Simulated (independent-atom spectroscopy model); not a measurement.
X-ray reflectivity of Ta / Al₂O₃ / Si

Calculated: specular X-ray reflectivity by Parratt recursion with Névot-Croce roughness and Henke factors; no beam divergence or background; θ is the grazing angle of incidence, not 2θ. Photon energy 8047.8 eV; layers from the top.

```
layer  density (g/cm³)  thickness (nm)  roughness of its top (nm)
   Ta            15.58            3.47                       0.85
Al₂O₃             3.78            24.7                       0.84
   Si             2.33       substrate                       0.11
```

```
θ (°)  log₁₀ R
 0.08    -0.01
 0.11    -0.02
 0.14    -0.03
 0.17    -0.03
  0.2    -0.04
 0.23    -0.05
 0.26    -0.07
 0.29    -0.12
 0.32    -0.34
 0.35    -0.30
 0.38    -0.39
 0.41    -0.55
 0.44    -0.60
 0.47    -0.61
  0.5    -0.71
 0.53    -0.86
 0.56    -0.96
 0.59    -0.99
 0.62    -1.04
 0.65    -1.17
 0.68    -1.34
 0.71    -1.43
 0.74    -1.46
 0.77    -1.53
  0.8    -1.69
 0.83    -1.88
 0.86    -2.00
 0.89    -2.03
 0.92    -2.09
 0.95    -2.26
 0.98    -2.52
 1.01    -2.70
 1.04    -2.72
 1.07    -2.76
  1.1    -2.94
 1.13    -3.31
 1.16    -3.69
 1.19    -3.63
 1.22    -3.58
 1.25    -3.78
 1.28    -4.40
 1.31    -5.83
 1.34    -4.51
 1.37    -4.36
  1.4    -4.76
 1.43    -6.74
 1.46    -4.71
 1.49    -4.34
 1.52    -4.38
 1.55    -4.83
```

The reflectivity stays below one half from 0.32° on. Away from its ends the grid shows 4 minima deeper than 0.02 in log₁₀ R, and log₁₀ R is -4.8 at 1.55°.
